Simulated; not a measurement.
# LaTe4: balancing the decomposition

Computed with DFT PBE, scalar-relativistic, plane waves, PAW. Settings: cutoff 420 eV, Γ-centred meshes spaced at most about 0.3 Å⁻¹, and about 0.25 Å⁻¹ or finer for metals (2π included), Gaussian smearing. No spin polarisation.

Formation energies are uncorrected and refer to the elements' standard structures at the same level.

These are static total energies at zero pressure. Weakly bound directions are ill-defined at this level, which has no dispersion term (LaTe3 Cmcm). These runs have no spin–orbit coupling, which can matter for Te. In LaTe4 Im-3m an odd number of electrons in the primitive cell allows no gap without spin; a larger cell or a magnetic state could open one. The reference form of Te is held partly by dispersion forces, which this level lacks.

A trial structure of LaTe4 (reached from: random cell; relaxed: space group Im-3m (No. 229), a = 7.306 Å) has a formation energy of -0.421 eV/atom. At its composition the lowest mixture among the elements and 5 reference phases computed alike (others may be missing) consists of these:

| phase | source | ΔE_f (eV/atom) |
| --- | --- | --- |
| Te (solid) | element | 0.000 |
| LaTe3 (Cmcm) | Materials Project | -1.085 |

Q: Write the balanced decomposition and find its energy per atom, per formula unit and per mole of formula units.

A: Balancing La and Te gives LaTe4 → Te + LaTe3. The left side holds 5 atoms, and the products take 1/5 (Te) and 4/5 (LaTe3) of them. The mixture therefore lies at 1/5 × (0.000) + 4/5 × (-1.085) = -0.868 eV/atom. The reaction energy is -0.868 − (-0.421) = -0.447 eV/atom. Times 5 atoms that is -2.235 eV per LaTe4, and times 96.485 it is -216 kJ per mole of LaTe4. Decomposition is downhill, so the trial structure is unstable against this mixture.
